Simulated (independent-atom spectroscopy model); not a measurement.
**Ion backscattering of ErGe₂Ru₂**

Material: ErGe₂Ru₂, density 9.806 g/cm³ (from a DFT-relaxed cell). Calculated for a thin film: kinematic factor at the mean atomic weight, Rutherford cross section in the laboratory frame with L'Ecuyer screening, area = atoms × cross section. Energy loss, isotope splitting and nuclear resonances are left out, resolution is ideal, and atoms about as light as the ion give no peak.

Input settings:

```yaml
task: "rbs"
elements: ["Er", "Ge", "Ru"]
counts: [1, 2, 2]
density: 9.806   # g/cm^3
ion: "He"
ion_energy: 2.0   # MeV
scattering_angle: 170   # deg
```

Conditions: 2 MeV ⁴He ions, scattering angle 170°.

```tsv
energy (keV)	assignment	relative intensity	kinematic factor	cross section (b/sr)
1607	Ge	44.5	0.8033	1.33
1709	Ru	84.1	0.8545	2.52
1819	Er	100.0	0.9094	5.99
```
